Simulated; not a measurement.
A run. Input:

Input:
```yaml
crystal:
  lattice:
    - [1.4302556579, -2.3418750166, 0.0]
    - [1.4302556579, 2.3418750166, 0.0]
    - [0.0, 0.0, 5.5992630051]
  atoms:
    - { symbol: H, position: [0.5732698307, 0.4267301693, 0.9688880067] }
    - { symbol: H, position: [0.4267301693, 0.5732698307, 0.0311119933] }
    - { symbol: H, position: [0.4267301693, 0.5732698307, 0.4688880067] }
    - { symbol: H, position: [0.5732698307, 0.4267301693, 0.5311119933] }
kpoints:
  mp_grid: { grid: [11, 11, 5] }
basis: { xc_grid: 2 }
hamiltonian:
  xc: lda
  pseudopotentials: { kind: paw }
scf:
  occupations: { method: gaussian, width: 0.01 }
relax:
  f_tol: 0.01
  max_steps: 60
  cell: { stress_tol: 0.03 }
output: { eigenvalues: true }
```

Output (shortened):

```
Pseudopotential: H, paw, valence charge 1
Functional definition: SPW92
Crystal: 4 atoms, lattice volume = 37.509 Å³
Basis set: ecut = 420 eV, 757 PW (Γ), exchange–correlation on 40×40×80 points (8 copies of the dense FFT grid, shifted against one another)
Bands: 6, of which v1, the nominal top of the filled ones, is band 2 counted from 1 (1 counted from 0)
Symmetry: 8 space group operations
Space group: Cmcm (ITA 63), of the structure as read, at distance tolerance 3.3e-5 Å
k-points: 108 of 605
SCF iter   1: F=—  HF=-62.091432 eV  |F-HF|=—  |Δ(HF+E_count)|=         —  Δρ=8.55e-3  dr2=1.92e-2  ethr=1.77e-3  ⟨swp⟩=3.4  Hψ=5024  notcnv=0
preconditioner: auto → none
SCF iter   2: F=—  HF=-62.084841 eV  |F-HF|=—  |Δ(HF+E_count)|=   6.59e-3  Δρ=3.08e-3  dr2=2.43e-3  ethr=4.79e-4  ⟨swp⟩=1.0  Hψ=1512  notcnv=0
SCF iter   3: F=—  HF=-62.083959 eV  |F-HF|=—  |Δ(HF+E_count)|=   8.82e-4  Δρ=1.68e-4  dr2=3.36e-6  ethr=6.08e-5  ⟨swp⟩=2.8  Hψ=1124  notcnv=0
SCF iter   4: F=—  HF=-62.083960 eV  |F-HF|=—  |Δ(HF+E_count)|=   1.08e-6  Δρ=1.68e-5  dr2=5.62e-8  ethr=8.39e-8  ⟨swp⟩=1.6  Hψ=739  notcnv=0
iter 5 did not close the SCF: its close was put off for the readings that it lacked (scf_convergence_deferred on its scf_iter line)
SCF iter   5: F=-62.083960 eV  HF=-62.083960 eV  |F-HF|=1.32e-10  |Δ(HF+E_count)|=   1.53e-8  Δρ=1.11e-6  dr2=1.58e-10  ethr=1.41e-9  ⟨swp⟩=1.9  Hψ=815  notcnv=0
SCF iter   6: F=-62.083960 eV  HF=-62.083960 eV  |F-HF|=1.43e-12  |Δ(HF+E_count)|=  1.57e-10  Δρ=1.16e-7  dr2=2.92e-12  ethr=3.94e-12  ⟨swp⟩=1.0  Hψ=1808  notcnv=0
SCF 1 converged in 6 iterations: F = -62.083960 eV  dr2 = 2.92e-12
relax step   1: F+E_penalty+E_count = -62.08396025 eV  Δ(F+E_penalty+E_count) = +0.000e0 eV  max|allowed force component| = 2.636e-4 eV/Å  Δτ_max = 0.0000 Å  P = -0.027 GPa  Ω = 37.509 Å³  (6 SCF iters, dr2 threshold 1.00e-7 eV, accepted)
Crystal: 4 atoms, lattice volume = 37.445 Å³
iter 1 solved again at ethr=1.06e-7 eV; its pass at ethr=3.10e-3 eV (dr2=4.25e-6 eV) is discarded
SCF iter   1: F=—  HF=-62.084059 eV  |F-HF|=—  |Δ(HF+E_count)|=         —  Δρ=1.02e-4  dr2=4.17e-6  ethr=1.06e-7  ⟨swp⟩=1.0  Hψ=5979  notcnv=0
preconditioner: auto → none
SCF iter   2: F=—  HF=-62.084058 eV  |F-HF|=—  |Δ(HF+E_count)|=   9.26e-7  Δρ=3.92e-5  dr2=6.36e-7  ethr=1.04e-7  ⟨swp⟩=1.0  Hψ=648  notcnv=0
SCF iter   3: F=—  HF=-62.084058 eV  |F-HF|=—  |Δ(HF+E_count)|=   4.59e-8  Δρ=6.20e-6  dr2=4.68e-9  ethr=1.59e-8  ⟨swp⟩=2.0  Hψ=864  notcnv=0
SCF iter   4: F=-62.084058 eV  HF=-62.084058 eV  |F-HF|=1.34e-10  |Δ(HF+E_count)|=   2.70e-9  Δρ=1.08e-6  dr2=2.56e-10  ethr=7.78e-11  ⟨swp⟩=3.6  Hψ=1479  notcnv=0
SCF 2 converged in 4 iterations: F = -62.084058 eV  dr2 = 2.56e-10
relax step   2: F+E_penalty+E_count = -62.08405809 eV  Δ(F+E_penalty+E_count) = -9.784e-5 eV  max|allowed force component| = 1.156e-4 eV/Å  Δτ_max = 0.0002 Å  P = -0.020 GPa  Ω = 37.445 Å³  energy of the carried Pulay correction = +8.723e-5 eV  (4 SCF iters, …
Crystal: 4 atoms, lattice volume = 37.267 Å³
Basis set: ecut = 420 eV, 745 PW (Γ), exchange–correlation on 40×40×80 points (8 copies of the dense FFT grid, shifted against one another)
iter 1 solved again at ethr=8.56e-7 eV; its pass at ethr=3.10e-3 eV (dr2=3.42e-5 eV) is discarded
SCF iter   1: F=—  HF=-62.084323 eV  |F-HF|=—  |Δ(HF+E_count)|=         —  Δρ=2.92e-4  dr2=3.37e-5  ethr=8.56e-7  ⟨swp⟩=1.0  Hψ=5982  notcnv=0
preconditioner: auto → none
SCF iter   2: F=—  HF=-62.084316 eV  |F-HF|=—  |Δ(HF+E_count)|=   7.59e-6  Δρ=1.12e-4  dr2=5.11e-6  ethr=8.41e-7  ⟨swp⟩=1.0  Hψ=648  notcnv=0
SCF iter   3: F=—  HF=-62.084315 eV  |F-HF|=—  |Δ(HF+E_count)|=   4.67e-7  Δρ=1.75e-5  dr2=3.71e-8  ethr=1.28e-7  ⟨swp⟩=2.0  Hψ=864  notcnv=0
SCF iter   4: F=—  HF=-62.084315 eV  |F-HF|=—  |Δ(HF+E_count)|=   3.48e-8  Δρ=3.03e-6  dr2=2.02e-9  ethr=9.28e-10  ⟨swp⟩=1.5  Hψ=708  notcnv=0
SCF iter   5: F=-62.084315 eV  HF=-62.084315 eV  |F-HF|=5.81e-12  |Δ(HF+E_count)|=  8.32e-10  Δρ=2.56e-7  dr2=1.30e-11  ethr=1.00e-12  ⟨swp⟩=3.4  Hψ=2291  notcnv=0
SCF 3 converged in 5 iterations: F = -62.084315 eV  dr2 = 1.30e-11
relax step   3: F+E_penalty+E_count = -62.08431536 eV  Δ(F+E_penalty+E_count) = -2.573e-4 eV  max|allowed force component| = 5.887e-5 eV/Å  Δτ_max = 0.0004 Å  P = +0.002 GPa  Ω = 37.267 Å³  energy of the carried Pulay correction = +3.313e-4 eV  (5 SCF iters, accepted)
Crystal: 4 atoms, lattice volume = 37.267 Å³
iter 1 solved again at ethr=3.27e-8 eV; its pass at ethr=3.10e-3 eV (dr2=1.31e-6 eV) is discarded
SCF iter   1: F=—  HF=-62.084001 eV  |F-HF|=—  |Δ(HF+E_count)|=         —  Δρ=2.38e-5  dr2=2.01e-8  ethr=3.27e-8  ⟨swp⟩=2.1  Hψ=6846  notcnv=0
preconditioner: auto → none
SCF iter   2: F=—  HF=-62.084001 eV  |F-HF|=—  |Δ(HF+E_count)|=   2.99e-8  Δρ=1.20e-5  dr2=4.89e-9  ethr=5.03e-10  ⟨swp⟩=1.0  Hψ=648  notcnv=0
SCF iter   3: F=-62.084001 eV  HF=-62.084001 eV  |F-HF|=1.17e-12  |Δ(HF+E_count)|=   1.21e-8  Δρ=1.85e-7  dr2=4.58e-12  ethr=1.00e-12  ⟨swp⟩=4.0  Hψ=2272  notcnv=0
SCF 4 converged in 3 iterations: F = -62.084001 eV  dr2 = 4.58e-12
relax step   4: F+E_penalty+E_count = -62.08400085 eV  Δ(F+E_penalty+E_count) = +3.145e-4 eV  max|allowed force component| = 1.187e-4 eV/Å  Δτ_max = 0.0000 Å  P = -0.005 GPa  Ω = 37.267 Å³  stress off target by 9.08e-3 GPa  SCF on the basis re-selected at …
basis re-selected at this cell: Δ(F+E_penalty+E_count) = +3.145e-4 eV, ΔP = -0.006 GPa vs the last step
the relaxation is at rest under the 8 symmetry operations that the run kept from its start: a minimum is not shown …
SCF converged after 3 iterations
Stability not checked: this state was not tested for a lower state beside it, because too few of the mixer's solves of this state at the end of the SCF gave a …
Free energy (F): -62.084001 eV
Harris-Foulkes:  -62.084001 eV  (|F-HF|=1.17e-12)
Internal energy: -62.084001 eV  (E = F + TS)
E sigma→0 (E₀):  -62.084001 eV
Fermi energy:    -3.238714 eV
--- Per-component energies (eV) ---
  E_band       = -33.080859
  E_kinetic    = 51.705190
  E_local      = -79.233913  (includes V_loc(G=0)·N_el)
  E_nonlocal   = 6.311199
  E_hartree    = 17.239699
  E_xc         = -33.551694
  E_vxc        = -43.806611  (∫ρ·V_xc dr)
  E_paw        = -1.978977  (= ΣΔE_a)
  E_vpaw       = -2.531340  (= ΣTr[D̂ρ^β])
  E_aug_tail   = -0.004771  (compensation charges beyond the density's cutoff)
  E_ewald      = -22.570734
  E_smearing   =  0.000000  (= −TS)
  E_closure    = 0.000000  (closes the sum)
  Σ components = -62.084001   (vs F -62.084001, Δ=0.00e0)
  [band-id]    e_kinetic+e_local+e_nonlocal+2·e_hartree+e_vxc+e_vpaw+e_augmentation_tail = -33.080847   (vs E_band -33.080859, Δ=1.15e-5)
--- Forces (eV/Å), atoms counted from 1 ---
  atom   1  H      0.00000000    -0.00003734    -0.00011870
  atom   2  H      0.00000000     0.00003734     0.00011870
  atom   3  H      0.00000000     0.00003734    -0.00011870
  atom   4  H      0.00000000    -0.00003734     0.00011870
  max |Σ_I F_I| component: 0.0 eV/Å
--- Stress (GPa, compression-positive) ---
       -0.009079       0.000000       0.000000
        0.000000       0.003473       0.000000
        0.000000       0.000000      -0.008708
  P = ⅓ Tr σ = -0.0048 GPa (-0.048 kbar)
--- Band table (eV; the first three rows and the last of 108) ---
  k-point 0: bands = ["-10.7545", "-9.2194", "0.1821", "7.1979", "10.6442", "13.0000"]
  k-point 1: bands = ["-10.6382", "-9.4087", "0.6941", "6.0759", "11.0918", "12.7695"]
  k-point 2: bands = ["-10.3108", "-9.8484", "2.0786", "4.0180", "11.7218", "12.2920"]
  k-point 107: bands = ["-7.4169", "-7.0891", "0.7960", "1.5544", "7.5761", "8.9069"]
--- Relaxed structure (3 steps of the walk, 3 accepted, 1 SCFs on fresh bases) ---
  F+E_penalty+E_count = -62.08400085 eV   max|allowed force component| = 1.187e-4 eV/Å   (the final SCF, on the basis selected at the relaxed cell)
  cell:  # Å, volume = 37.2670 Å³
    - [1.4261194902620482, -2.3397679254692223, 0.0]
    - [1.4261194902620482, 2.3397679254692223, 0.0]
    - [0.0, 0.0, 5.584256665688272]
  atoms:
    - { symbol: H, position: [0.5733406911742026, 0.4266593088257974, 0.9688143710983661] }
    - { symbol: H, position: [0.4266593088257974, 0.5733406911742026, 0.031185628901634024] }
    - { symbol: H, position: [0.4266593088257974, 0.5733406911742026, 0.46881437109836605] }
    - { symbol: H, position: [0.5733406911742026, 0.4266593088257974, 0.5311856289016341] }
```

Cost: around 8 core-seconds (rough) on shared cores.

The workflow started from a Materials Project entry (that database holds measured and hypothetical structures alike); the Crystallography Open Database copy checked does not list it. It is not the usual solid phase (space group No. 194). Symmetry was held in the LDA relaxation; whether a distortion lowers the energy is not shown. The substance is a gas or liquid at ambient conditions. This is a crystal of weakly bound H₂ molecules. LDA tends to overbind such crystals, and the zero-point motion of the nuclei, which swells solid hydrogen strongly, is left out: the computed cell is too small to stand for the real solid at low pressure.

Potentials: the later of the program's two PAW sets.

The program is a plane-wave DFT code.
